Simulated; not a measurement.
## Run on PbSe2

System: PbSe₂ (parent space group No. 140, strained and rattled), 6 atoms in the cell.

Input (lattice in Å, positions in fractions of it; a bare `kind: paw` takes the build's default datasets)
```yaml
crystal:
  lattice:
    - [3.234518, 3.230251, -3.894583]
    - [-3.18811, 3.263946, 3.961065]
    - [3.130598, -3.183843, 3.846851]
  atoms:
    - { symbol: Pb, position: [0.447523, 0.331481, 0.128371] }
    - { symbol: Pb, position: [0.431426, 0.821767, 0.635598] }
    - { symbol: Se, position: [0.167149, 0.691193, 0.97738] }
    - { symbol: Se, position: [0.672028, 0.451422, 0.731817] }
    - { symbol: Se, position: [0.931203, 0.9359, 0.523746] }
    - { symbol: Se, position: [0.936199, 0.199438, 0.244491] }
kpoints:
  mp_grid: { grid: [3, 2, 2] }
hamiltonian:
  xc: pbe
  pseudopotentials:
    kind: paw
    paw:
      Pb: "pseudopotentials/pbe/paw/dft_paw_generated_hard_1/Pb.paw"
      Se: "pseudopotentials/pbe/paw/dft_paw_generated_hard_1/Se.paw"
scf:
  occupations: { method: fermi_dirac, width: 0.15 }
output:
  forces: true
  stress: true
```

Level of theory: PBE, plane waves, PAW datasets (generated hard set).

Output, in brief

* Plane-wave cutoff used: 700 eV
* Pressure: 3.25 GPa
* Largest force: 1.706 eV/Å on Se3
* Smearing term TS: 19.9 meV/atom
* Valence electrons: 108
* Irreducible k-points: 8

| atom | Fx (eV/Å) | Fy (eV/Å) | Fz (eV/Å) |
| --- | --- | --- | --- |
| Pb1 | -0.040 | -0.195 | 0.004 |
| Pb2 | -0.123 | 0.099 | -0.065 |
| Se3 | 1.391 | 0.979 | 0.138 |
| Se4 | -0.841 | -1.163 | 0.014 |
| Se5 | -0.555 | 0.568 | -0.141 |
| Se6 | 0.168 | -0.288 | 0.050 |

Stress tensor in GPa, compression positive:
```
 3.67  1.27  0.53
 1.27  3.78 -0.59
 0.53 -0.59  2.30
```

The stress includes the program's correction for the finite plane-wave basis.

The k-mesh is coarse, so these values belong to this mesh and can lie far from the converged ones. Spin–orbit coupling is left out, which matters for 6p elements such as Tl, Pb and Bi.
